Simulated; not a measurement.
InS in space group Pnnm (No. 58; In on 4g, S on 4g) at seven volumes, HSE06 in a plane-wave PAW code, shape and atoms relaxed at each. One row is withheld.

| V (Å³/atom) | P (GPa) |
|---|---|
| 23.242 | 1.90 |
| 24.009 | 1.05 |
| 24.775 | ? |
| 25.541 | -0.01 |
| 26.307 | -0.28 |
| 27.073 | -0.43 |
| 27.840 | -0.55 |

### Question
Fit the shown pressures and predict the withheld one.

### Answer
Third-order Birch–Murnaghan: P = (3/2)B₀(x^(7/2) − x^(5/2))[1 + (3/4)(B′ − 4)(x − 1)] with x = (V₀/V)^(2/3). Least squares on the six rows gives V₀ = 25.548 Å³/atom, B₀ = 11.66 GPa, B′ = 12.72. At V = 24.775, x = 1.0207 and P = 0.43 GPa. The run itself gave 0.43 GPa.

The workflow started from a Materials Project entry (that database holds measured and hypothetical structures alike); the Crystallography Open Database files this formula in space group No. 58, but the cells were not matched. Its standing as an ambient phase is unchecked. The cell was relaxed with HSE06 under the symmetry of its start; its stability against distortions is not shown here.

Potentials: the later of the program's two PAW sets.
